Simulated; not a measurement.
Input and command of a plane-wave DFT calculation:

```yaml
crystal:
  lattice:
    - [6.0465477786, 0.0, 0.0306916646]
    - [0.0, 4.8388980099, 0.0]
    - [0.0331251825, 0.0, 8.4381324848]
  atoms:
    - { symbol: Na, position: [0.999865965, 0.25, 0.2499366323] }
    - { symbol: Na, position: [0.000134035, 0.75, 0.7500633677] }
    - { symbol: Sn, position: [0.2876196721, 0.25, 0.9127736818] }
    - { symbol: Sn, position: [0.7123803279, 0.75, 0.0872263182] }
    - { symbol: Sn, position: [0.7128191016, 0.25, 0.5871592948] }
    - { symbol: Sn, position: [0.2871808984, 0.75, 0.4128407052] }
    - { symbol: Au, position: [0.2397409798, 0.25, 0.5810957188] }
    - { symbol: Au, position: [0.7602590202, 0.75, 0.4189042812] }
    - { symbol: Au, position: [0.7603706156, 0.25, 0.9189372537] }
    - { symbol: Au, position: [0.2396293844, 0.75, 0.0810627463] }
basis:
  ecutwfc: 420
kpoints:
  mp_grid: { grid: [6, 6, 4] }
hamiltonian:
  xc: pbe
scf:
  occupations: { method: gaussian, width: 0.1 }
output:
  forces: true
  stress: true
  eigenvalues: true
relax:
  adjacent_minimum: "off"
  f_tol: 0.025
  max_steps: 70
  cell: { stress_tol: 0.12 }
```

```bash
dft run input.yaml --threads 2 --pin off --max-ram 5120MiB --backend cpu --events-out ev --progress --plain --runs-dir out
```

Processor: AMD EPYC 9R14 (Zen 4), 2 threads, on a host shared with other jobs.

How long does it run, and how much memory does it take?

About 82 s on 2 threads of AMD EPYC 9R14 (Zen 4), on a shared host, peak memory 1.3 GiB. It solves 90 bands at 56 k points (the mesh reduced by the symmetry that the task leaves, which can be less than the crystal's) with about 4799 plane waves (on the last cell), in 23 SCF iterations over 4 ionic steps.
